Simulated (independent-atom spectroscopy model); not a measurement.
k-ratios are calculated against notional pure-element standards by Monte Carlo with 8000 tracks; absorption is included, secondary fluorescence is not, and H to Be give no line.

**Question.** At 25 keV and take-off angle 40° a compound of density 10.473 g/cm³ gives the k-ratios Eu Lα 0.347, As Lα 0.0823, Pt Mα 0.285. It holds only these elements. What is its simplest formula?

**Answer.** The composition follows by iterating the matrix correction: EuAsPt, with mass fractions Eu 36.0 %, As 17.8 %, Pt 46.2 %. The matrix corrections, mass fraction over k-ratio, are Eu 1.04, As 2.16, Pt 1.62; the escaping fractions of the generated X-rays are Eu 0.84, As 0.22, Pt 0.36.

Run: 0.89 s of CPU time on 1 thread of Intel(R) Xeon(R) Processor @ 2.60GHz (shared host), peak memory 0.87 GiB. The time includes the standards where they had not yet been cached.
